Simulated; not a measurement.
Here is the system:

HfO₂:
```
HfO2
1.0
    5.48560     0.00000     0.00000
    0.00000     3.25586     0.00000
    0.00000     0.00000     6.39694
Hf O
4 8
Direct
  0.75433   0.25000   0.11331
  0.24567   0.75000   0.88669
  0.74567   0.75000   0.61331
  0.25433   0.25000   0.38669
  0.97496   0.75000   0.33854
  0.02504   0.25000   0.66146
  0.52504   0.25000   0.83854
  0.47496   0.75000   0.16146
  0.85930   0.75000   0.92656
  0.14070   0.25000   0.07344
  0.64070   0.25000   0.42656
  0.35930   0.75000   0.57344
```

This is the LDA-relaxed structure. x, y and z are the axes in which the lattice vectors are written.

All from plane-wave PAW LDA, unless another level is named. Estimate the Born charges (a third of the trace).

Hf +4.97, O -2.51 to -2.47 e.

And the electronic dielectric constant ε∞ (DFPT)?

5.80 (xx), 5.68 (yy), 5.81 (zz).

Predict the static dielectric constant ε0 (ions relaxed, cell fixed).

24.2 (xx), 23.1 (yy), 23.9 (zz).

Space group Pnma. The first step of the workflow began from a Materials Project structure, measured or hypothetical; the Crystallography Open Database copy checked does not list it. It is not the phase usual at ambient conditions (monoclinic, space group No. 14). The LDA relaxation kept the symmetry of its start; of distortions, only those at the zone centre were tested. The run is not spin-polarised. Scalar-relativistic: spin–orbit coupling is off unless named, which matters more the heavier the elements.

Potentials: the later of the program's two PAW sets.
